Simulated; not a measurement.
Data:

AlB2:
Space group P6/mmm (No. 191); a = b = 2.9745 Å, c = 3.2286 Å, α = β = 90.00°, γ = 120.00°

| atom | site | symmetry | x | y | z |
|---|---|---|---|---|---|
| Al | 1a | 6/mmm | 0.0000 | 0.0000 | 0.0000 |
| B | 2d | -6m2 | 0.3333 | 0.6667 | 0.5000 |

This is the LDA-relaxed structure.

All from LDA in a plane-wave PAW code, unless another level is named. Predict the electronic character.

metallic (no gap).

Next, the formation energy from the elements (no fitted shifts)?

-0.075 eV/atom.

Give the density of states at the Fermi level.

0.12 states/eV per atom (mean over ±0.08 eV).

Symmetry was held in the LDA relaxation; of distortions, only those at the zone centre were tested. The references are the lowest solids computed at this level, not always the standard phases.

Potentials: the later of the program's two PAW sets.
